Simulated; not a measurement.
MgTe (rock salt, Fm-3m) under volume change, the unnamed program at the LDA level (PAW), scaled uniformly.

| V (Å³/atom) | E − E(relaxed) (meV/atom) | P (GPa) | gap on the k-mesh (eV) |
|---|---|---|---|
| 22.723 | 39.6 | 6.11 | 0.44 |
| 23.472 | 16.6 | 3.75 | 0.42 |
| 24.221 | 4.0 | 1.73 | 0.40 |
| 24.970 | 0.0 | 0.01 | 0.39 |
| 25.719 | 3.5 | -1.47 | 0.37 |
| 26.468 | 13.4 | -2.73 | 0.36 |
| 27.218 | 28.7 | -3.80 | 0.34 |

Task: What does a third-order Birch–Murnaghan fit give for V₀, B₀ and B′?

Result: V₀ = 24.97 Å³/atom, B₀ = 53.0 GPa, B′ = 4.2.

Task: How does the gap respond to pressure near equilibrium?

Result: dE_g/d ln V ≈ -0.5 eV, so dE_g/dP = −(dE_g/d ln V)/B₀ ≈ 10.0 meV/GPa (for the gap sampled on this mesh).

A made-up cell: these elements were put on the sites of a structure type; the Crystallography Open Database copy checked does not list it. COD files the formula under space group No. 186, so this cell is another polymorph or a model. Whether it is the stable phase at ambient conditions was not checked. The LDA relaxation kept the symmetry of its start; of distortions, only those at the zone centre were tested. Spin–orbit coupling is left out wherever it is not named.

Potentials: the later of the program's two PAW sets.
